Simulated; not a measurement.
hypothetical Ru (diamond)

```yaml
crystal:
  lattice:
    - [0.00000, 2.69536, 2.69536]
    - [2.69536, 0.00000, 2.69536]
    - [2.69536, 2.69536, 0.00000]
  atoms:
    - { symbol: Ru, position: [0.75000, 0.75000, 0.75000] }
    - { symbol: Ru, position: [0.50000, 0.50000, 0.50000] }
```

E(V) scan at fixed shape, V₀ the volume above. Symmetry pins the atoms to their sites.

Computed with PBEsol (plane waves to 420 eV, PAW, scalar-relativistic). k mesh 15×15×15 (Γ-centred), Fermi-Dirac smearing 0.05 eV. Compression counts positive. Ru is run without spin polarisation. Ru was placed on the diamond prototype; in this space group it isn't among the measured cells at hand, so it is a hypothetical phase, unless it forms under other conditions; the measured ambient cells at hand have space group No. 194. Ru was relaxed with its symmetry unable to fall.

At one point of the scan the stress tensor (GPa) is:

```
   24.5      0.0      0.0
    0.0     24.5      0.0
    0.0      0.0     24.5
```

Which point is it?
(A) V/V₀ = 0.900
(B) V/V₀ = 0.975
(C) V/V₀ = 0.950
(D) V/V₀ = 0.925

A, V/V₀ = 0.900

(Under strain, the slope of the energy per volume gives the stress and its curvature an elastic modulus.)
